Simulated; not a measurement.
Unnamed-code input:

Unnamed-code input:
```yaml
crystal:
  lattice:
    - [0.0, 2.56477, 2.56477]
    - [2.56477, 0.0, 2.56477]
    - [2.56477, 2.56477, 0.0]
  atoms:
    - { symbol: Li, position: [0.0, 0.0, 0.0] }
    - { symbol: Cl, position: [0.5, 0.5, 0.5] }
kpoints:
  mp_grid: { grid: [8, 8, 8] }
basis: { xc_grid: 2 }
hamiltonian:
  xc: pbesol
  pseudopotentials: { kind: paw }
scf:
  occupations: { method: gaussian, width: 0.05 }
relax:
  f_tol: 0.02
  max_steps: 150
  cell: {}
output: { eigenvalues: true }
```

Output (shortened):

```
Relaxation: its limit of steps is 150 (relax.max_steps)
Pseudopotentials: kind: paw
Pseudopotential: Li, paw, valence charge 3
Pseudopotential: Cl, paw, valence charge 7
Functional definition: PBEsol
Crystal: 2 atoms, lattice volume = 33.742 Å³
Basis set: ecut = 420 eV, 645 PW (Γ), exchange–correlation on 50×50×50 points (8 copies of the dense FFT grid, shifted against one another)
Bands: 9, of which v1, the nominal top of the filled ones, is band 5 counted from 1 (4 counted from 0)
Symmetry: 48 space group operations
Space group: Fm-3m (ITA 225), of the structure as read, at distance tolerance 3.2e-5 Å
k-points: 29 of 512
PAW frozen core: Cl, regenerated for the run's functional, and the local potential with it
Initial wavefunctions: pseudopotential atomic-orbital guess
Eigensolver: davidson
Functional: x = pbesol(κ = 0.804, μ = 0.12345679012345678), c = pbesol(β = 0.046)
SCF iter   1: F=—  HF=-1267.479019 eV  |F-HF|=—  |Δ(HF+E_count)|=         —  Δρ=3.78e-3  dr2=6.48e-3  ethr=1.77e-3  ⟨swp⟩=6.6  Hψ=1832  notcnv=0
all-band conjugate gradients solve this SCF's bands
preconditioner: auto → none
SCF iter   2: F=—  HF=-1267.476389 eV  |F-HF|=—  |Δ(HF+E_count)|=   2.63e-3  Δρ=1.16e-3  dr2=2.55e-4  ethr=6.48e-5  ⟨swp⟩=2.4  Hψ=621  notcnv=0
SCF iter   3: F=—  HF=-1267.476317 eV  |F-HF|=—  |Δ(HF+E_count)|=   7.15e-5  Δρ=3.94e-4  dr2=3.06e-5  ethr=2.55e-6  ⟨swp⟩=2.0  Hψ=290  notcnv=0
SCF iter   4: F=—  HF=-1267.476299 eV  |F-HF|=—  |Δ(HF+E_count)|=   1.83e-5  Δρ=3.70e-5  dr2=3.00e-7  ethr=3.06e-7  ⟨swp⟩=2.1  Hψ=302  notcnv=0
iter 5 did not close the SCF: its close was put off for the readings that it lacked (scf_convergence_deferred on its scf_iter line)
SCF iter   5: F=-1267.476299 eV  HF=-1267.476299 eV  |F-HF|=6.25e-10  |Δ(HF+E_count)|=   2.42e-7  Δρ=3.20e-6  dr2=1.61e-9  ethr=3.00e-9  ⟨swp⟩=2.5  Hψ=407  notcnv=0
SCF iter   6: F=-1267.476299 eV  HF=-1267.476299 eV  |F-HF|=2.27e-12  |Δ(HF+E_count)|=   1.27e-9  Δρ=3.26e-7  dr2=5.19e-11  ethr=1.61e-11  ⟨swp⟩=1.7  Hψ=779  notcnv=0
SCF 1 converged in 6 iterations: F = -1267.476299 eV  dr2 = 5.19e-11
relax step   1: F+E_penalty+E_count = -1267.47629898 eV  Δ(F+E_penalty+E_count) = +0.000e0 eV  max|allowed force component| = 0.0 eV/Å  Δτ_max = 0.0000 Å  P = -1.239 GPa  Ω = 33.742 Å³  (6 SCF iters, dr2 threshold 1.00e-7 eV, accepted)
density extrapolation: transplant  |δρ|_rms = 2.519e-2 e/Å³  SAD shift = 1.183e-2 e/Å³
Crystal: 2 atoms, lattice volume = 32.889 Å³
Initial density: handed on by an earlier stage of this run
Initial wavefunctions: those handed on with the density
iter 1 solved again at ethr=1.45e-6 eV; its pass at ethr=3.10e-3 eV (dr2=1.45e-4 eV) is discarded
SCF iter   1: F=—  HF=-1267.480920 eV  |F-HF|=—  |Δ(HF+E_count)|=         —  Δρ=5.55e-4  dr2=1.46e-4  ethr=1.45e-6  ⟨swp⟩=2.1  Hψ=2137  notcnv=0
preconditioner: auto → none
SCF iter   2: F=—  HF=-1267.480837 eV  |F-HF|=—  |Δ(HF+E_count)|=   8.29e-5  Δρ=2.66e-4  dr2=2.56e-5  ethr=1.45e-6  ⟨swp⟩=2.0  Hψ=386  notcnv=0
SCF iter   3: F=—  HF=-1267.480827 eV  |F-HF|=—  |Δ(HF+E_count)|=   1.04e-5  Δρ=5.96e-5  dr2=1.46e-6  ethr=2.56e-7  ⟨swp⟩=2.0  Hψ=406  notcnv=0
SCF iter   4: F=-1267.480827 eV  HF=-1267.480827 eV  |F-HF|=1.06e-8  |Δ(HF+E_count)|=   4.22e-7  Δρ=9.02e-6  dr2=1.66e-8  ethr=2.00e-9  ⟨swp⟩=5.4  Hψ=1312  notcnv=0
SCF 2 converged in 4 iterations: F = -1267.480827 eV  dr2 = 1.66e-8
relax step   2: F+E_penalty+E_count = -1267.48082664 eV  Δ(F+E_penalty+E_count) = -4.528e-3 eV  max|allowed force component| = 0.0 eV/Å  Δτ_max = 0.0000 Å  P = -0.437 GPa  Ω = 32.889 Å³  energy of the carried Pulay correction = +1.506e-5 eV  (4 SCF iters, dr2 threshold 2.00e-7 eV, accepted)
density extrapolation: transplant  |δρ|_rms = 2.550e-2 e/Å³  SAD shift = 6.382e-3 e/Å³
Crystal: 2 atoms, lattice volume = 32.443 Å³
Basis set: ecut = 420 eV, 609 PW (Γ), exchange–correlation on 50×50×50 points (8 copies of the dense FFT grid, shifted against one another)
iter 1 solved again at ethr=3.89e-7 eV; its pass at ethr=3.10e-3 eV (dr2=3.89e-5 eV) is discarded
SCF iter   1: F=—  HF=-1267.481444 eV  |F-HF|=—  |Δ(HF+E_count)|=         —  Δρ=2.95e-4  dr2=3.93e-5  ethr=3.89e-7  ⟨swp⟩=2.2  Hψ=2113  notcnv=0
preconditioner: auto → none
SCF iter   2: F=—  HF=-1267.481411 eV  |F-HF|=—  |Δ(HF+E_count)|=   3.28e-5  Δρ=1.43e-4  dr2=7.28e-6  ethr=3.89e-7  ⟨swp⟩=1.8  Hψ=357  notcnv=0
SCF iter   3: F=—  HF=-1267.481408 eV  |F-HF|=—  |Δ(HF+E_count)|=   2.78e-6  Δρ=3.16e-5  dr2=3.89e-7  ethr=7.28e-8  ⟨swp⟩=2.0  Hψ=406  notcnv=0
SCF iter   4: F=-1267.481408 eV  HF=-1267.481408 eV  |F-HF|=3.46e-9  |Δ(HF+E_count)|=   1.06e-7  Δρ=4.90e-6  dr2=5.00e-9  ethr=2.00e-9  ⟨swp⟩=5.0  Hψ=1289  notcnv=0
SCF 3 converged in 4 iterations: F = -1267.481408 eV  dr2 = 5.00e-9
relax step   3: F+E_penalty+E_count = -1267.48140824 eV  Δ(F+E_penalty+E_count) = -5.816e-4 eV  max|allowed force component| = 0.0 eV/Å  Δτ_max = 0.0000 Å  P = +0.030 GPa  Ω = 32.443 Å³  energy of the carried Pulay correction = +2.309e-5 eV  (4 SCF iters, dr2 threshold 2.00e-7 eV, accepted)
Crystal: 2 atoms, lattice volume = 32.443 Å³
Basis set: ecut = 420 eV, 609 PW (Γ), exchange–correlation on 48×48×48 points (8 copies of the dense FFT grid, shifted against one another)
Initial wavefunctions: pseudopotential atomic-orbital guess (no wavefunctions were taken with the density)
iter 1 solved again at ethr=6.22e-6 eV; its pass at ethr=3.10e-3 eV (dr2=6.22e-4 eV) is discarded
SCF iter   1: F=—  HF=-1267.481371 eV  |F-HF|=—  |Δ(HF+E_count)|=         —  Δρ=1.08e-5  dr2=1.44e-8  ethr=6.22e-6  ⟨swp⟩=1.7  Hψ=2344  notcnv=0
preconditioner: auto → none
SCF iter   2: F=—  HF=-1267.481384 eV  |F-HF|=—  |Δ(HF+E_count)|=   1.32e-5  Δρ=5.36e-6  dr2=3.74e-9  ethr=1.44e-10  ⟨swp⟩=3.1  Hψ=531  notcnv=0
SCF iter   3: F=—  HF=-1267.481384 eV  |F-HF|=—  |Δ(HF+E_count)|=   2.51e-9  Δρ=2.18e-6  dr2=5.55e-10  ethr=3.74e-11  ⟨swp⟩=2.4  Hψ=362  notcnv=0
SCF iter   4: F=—  HF=-1267.481384 eV  |F-HF|=—  |Δ(HF+E_count)|=   1.11e-9  Δρ=4.66e-7  dr2=8.12e-11  ethr=5.55e-12  ⟨swp⟩=2.8  Hψ=437  notcnv=0
SCF iter   5: F=-1267.481384 eV  HF=-1267.481384 eV  |F-HF|=1.14e-12  |Δ(HF+E_count)|=  2.27e-11  Δρ=1.26e-7  dr2=2.56e-12  ethr=1.00e-12  ⟨swp⟩=5.1  Hψ=904  notcnv=0
SCF 4 converged in 5 iterations: F = -1267.481384 eV  dr2 = 2.56e-12
relax step   4: F+E_penalty+E_count = -1267.48138372 eV  Δ(F+E_penalty+E_count) = +2.451e-5 eV  max|allowed force component| = 0.0 eV/Å  Δτ_max = 0.0000 Å  P = +0.031 GPa  Ω = 32.443 Å³  stress off target by 3.09e-2 GPa  SCF on the basis re-selected at this cell (its energy is not comparable with the rows above)  (5 SCF iters)
basis re-selected at this cell: Δ(F+E_penalty+E_count) = +2.451e-5 eV, ΔP = +0.001 GPa vs the last step
the relaxation is at rest under the 48 symmetry operations that the run kept from its start: a minimum is not shown …
SCF converged after 5 iterations
Stability not checked (too_few_readings)
Free energy (F): -1267.481384 eV
Harris-Foulkes:  -1267.481384 eV  (|F-HF|=1.14e-12)
Internal energy: -1267.481384 eV  (E = F + TS)
E sigma→0 (E₀):  -1267.481384 eV
Fermi energy:    5.178596 eV
--- Per-component energies (eV) ---
  E_band       = -99.627601
  E_kinetic    = 183.548823
  E_local      = -315.995321  (includes V_loc(G=0)·N_el)
  E_nonlocal   = -4.174454
  E_hartree    = 91.117727
  E_xc         = -117.277500
  E_vxc        = -136.080076  (∫ρ·V_xc dr)
  E_paw        = -661.524668  (= ΣΔE_a)
  E_vpaw       = -9.162116  (= ΣTr[D̂ρ^β])
  E_aug_tail   = 0.000104  (compensation charges beyond the density's cutoff)
  E_ewald      = -443.254528
  E_core_change = 0.078432  (= ΣΔE_core)
  E_smearing   =  0.000000  (= −TS)
  E_closure    = 0.000000  (closes the sum)
  Σ components = -1267.481384   (vs F -1267.481384, Δ=0.00e0)
  [band-id]    e_kinetic+e_local+e_nonlocal+2·e_hartree+e_vxc+e_vpaw+e_augmentation_tail = -99.627586   (vs E_band -99.627601, Δ=1.50e-5)
--- Forces (eV/Å), atoms counted from 1 ---
  atom   1  Li     0.00000000     0.00000000     0.00000000
  atom   2  Cl     0.00000000     0.00000000     0.00000000
  max |Σ_I F_I| component: 0.0 eV/Å
--- Stress (GPa, compression-positive) ---
        0.030929       0.000000       0.000000
        0.000000       0.030929       0.000000
        0.000000       0.000000       0.030929
  P = ⅓ Tr σ = 0.0309 GPa (0.309 kbar)
  The stress holds the Pulay correction. Without it, at fixed plane waves, as pw.x and ABINIT print it: P = 0.0279 GPa
  The stress includes an estimate of the error left by incomplete SCF convergence (largest component -0.0001 GPa).
--- Band table (eV; the first three rows and the last of 29) ---
  k-point 0: bands = ["-40.7701", "-11.5353", "2.0009", "2.0009", "2.0009", "8.3558", "13.6739", "13.6739", "13.6739"]
  k-point 1: bands = ["-40.7696", "-11.4519", "1.4301", "1.9558", "1.9558", "8.8267", "12.9425", "13.6344", "13.6344"]
  k-point 2: bands = ["-40.7683", "-11.2384", "0.2938", "1.8533", "1.8533", "9.1643", "12.5400", "12.5400", "12.9349"]
  k-point 28: bands = ["-40.7653", "-10.6314", "-0.3126", "-0.3126", "0.8500", "11.5273", "12.0742", "12.3348", "12.3348"]
  band table: 9 of 9 bands, residual norms ≤ 1.0e-3 eV
--- Relaxed structure (3 steps of the walk, 3 accepted, 1 SCFs on fresh bases) ---
  F+E_penalty+E_count = -1267.48138372 eV   max|allowed force component| = 0.0 eV/Å   (the final SCF, on the basis selected at the relaxed cell)
to start a new deck from the relaxed geometry:
  cell:  # Å, volume = 32.4428 Å³
    - [0.0, 2.5314105497425152, 2.5314105497425152]
    - [2.5314105497425152, 0.0, 2.5314105497425152]
    - [2.5314105497425152, 2.5314105497425152, 0.0]
  atoms:
    - { symbol: Li, position: [0.0, 0.0, 0.0] }
    - { symbol: Cl, position: [0.5, 0.5, 0.5] }
```

Cost: very roughly 5 core-seconds on shared cores.

Symmetry was held in the PBEsol relaxation.

Potentials: the later of the program's two PAW sets.

The unnamed code is a plane-wave DFT program.
